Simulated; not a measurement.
In plane-wave PAW PBE, SiO$_{2}$ in the tetragonal phase (P4_12_12; Si on 4a, O on 8b) relaxes to a = 5.082 Å, c = 7.096 Å. Si has 4 nearest neighbours from 1.63 Å (tetrahedral); O has 2 nearest neighbours from 1.63 Å (bent). Against the elements it lies at -2.77 eV/atom, with no fitted shifts.

The Kohn–Sham gap is 5.52 eV (direct). The valence maximum lies at Γ and the conduction minimum at Γ. Electrons at the band edge weigh 0.54 mₑ (isotropic). The hole mass is 1.6, 1.9, 1.9 mₑ (principal values).

The bulk modulus is 15.7 GPa.

The PBE relaxation kept the symmetry of its start. The references are the lowest solids computed at this level, not always the standard phases (solids in place of the gases).

Potentials: the earlier of the program's two PAW sets.
